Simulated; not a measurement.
SrTe:
```yaml
crystal:
  lattice:
    - [0.00000, 3.26288, 3.26288]
    - [3.26288, 0.00000, 3.26288]
    - [3.26288, 3.26288, 0.00000]
  atoms:
    - { symbol: Sr, position: [0.00000, 0.00000, 0.00000] }
    - { symbol: Te, position: [0.50000, 0.50000, 0.50000] }
```

Relaxed with LDA. Special points in fractions of this cell's reciprocal vectors: Γ (0.000, 0.000, 0.000); X (0.500, 0.000, 0.500); U (0.625, 0.250, 0.625); K (0.375, 0.375, 0.750); L (0.500, 0.500, 0.500); W (0.500, 0.250, 0.750).

**Question.** List the band energies nearest the valence-band maximum at these points for LDA (plane waves, PAW).

**Answer.** In eV from the valence-band maximum; about four levels below and three above (degenerate sets whole), none deeper than 8.9 eV; points with the same levels are listed once.

```
k              below                above
-  -----------------  -------------------
Γ     0.00 0.00 0.00  2.90 3.12 3.12 3.12
X  -2.10 -0.78 -0.78       1.44 3.93 4.87
U  -1.91 -1.91 -1.05       2.63 5.02 5.56
L  -3.10 -1.25 -1.25  3.83 5.16 5.33 5.33
W  -1.69 -1.69 -1.68       3.84 3.84 4.51
```

Space group Fm-3m (rock salt). The LDA relaxation kept the symmetry of its start. Spin–orbit coupling is left out wherever it is not named.

Potentials: the later of the program's two PAW sets.
